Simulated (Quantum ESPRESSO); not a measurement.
```
CELL_PARAMETERS angstrom
      0.00000     4.13025     4.13025
      4.13025     0.00000     4.13025
      4.13025     4.13025     0.00000
ATOMIC_POSITIONS crystal
  Ba 0.75000 0.75000 0.75000
  Ba 0.25000 0.25000 0.25000
  Zn 0.50000 0.50000 0.50000
  W  0.00000 0.00000 0.00000
  O  0.76234 0.23766 0.76234
  O  0.23766 0.76234 0.23766
  O  0.76234 0.23766 0.23766
  O  0.23766 0.76234 0.76234
  O  0.76234 0.76234 0.23766
  O  0.23766 0.23766 0.76234
```
The geometry is a computed Materials Project entry, not a measured one. It is Ba2ZnWO6 in Fm-3m; whether this form has been observed was not checked. Stability against distortions was not tested. Forces on the atoms reach 0.47 eV/Å at this level. The run has no spin polarisation.

With PBE (a modified build of Quantum ESPRESSO; gradients by PAW reconstruction on its ground state; JTH PAW datasets, 22.5 Ha):

```csv
quantity,PBE
Vzz O (a.u.),0.362
```

Cores are frozen. Against all-electron runs on small test molecules, this scheme's |Vzz| missed by −2 to +6 % on O.

Q: What does the LDA, on its own JTH datasets and the same geometry, give?

A: 
```csv
quantity,LDA,LDA − PBE
Vzz O (a.u.),0.345,-0.017
```

As single numbers, gradients under 0.02 a.u. lie near what cutoff and mesh leave (some 0.003 a.u. in our sweeps).
